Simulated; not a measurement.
Input:

Starting cell, Nb (bcc, W type):

```yaml
crystal:
  lattice:
    - [-3.24824, 3.24824, 3.24824]
    - [1.62412, -1.62412, 1.62412]
    - [1.62412, 1.62412, -1.62412]
  atoms:
    - { symbol: Nb, position: [0.00000, 0.00000, 0.00000] }
    - { symbol: Nb, position: [0.50000, 0.00000, 0.00000] }
```

A phonon eigenvector at N = (0.5, 0.0, 0.0) is frozen into this cell: atom i moves by Q times the vector below, so Q is the largest atomic displacement, in Å. The cell is held. (q is in reciprocal vectors of the primitive cell; the cell shown is doubled to hold the pattern.)

```tsv
atom	x	y	z
Nb1	1.000	0.000	0.000
Nb2	-1.000	0.000	0.000
```

Level of theory: LDA (plane waves to 420 eV, PAW, scalar-relativistic). k mesh 19×19×19 (Γ-centred), Fermi-Dirac smearing 0.05 eV. E stands for the smeared free energy. With partly filled bands, energies and forces of such displacements shift with the k mesh and the smearing. Nb is run without spin polarisation. Nb was relaxed with its symmetry unable to fall. The relaxation of Nb began in P-1 and ended in this group. ΔE is measured from the undisplaced structure.

The scan covers Q from -0.280 to 0.280 Å in 13 points.

Q: Is this a single well or a double well?

A: A single well with its minimum at or next to zero displacement.

Q: Which space group does the distorted structure have?

A: Cmcm (No. 63), lowered from Im-3m.

Q: What is the energy change at Q = 0.280 Å?

A: 504 meV/cell.

Q: What harmonic wavenumber does the curvature at Q = 0 give?

A: 169 cm⁻¹.

(A displaced cell: forces are minus the slopes of the energy, force constants its curvatures, and phonons follow from these.)
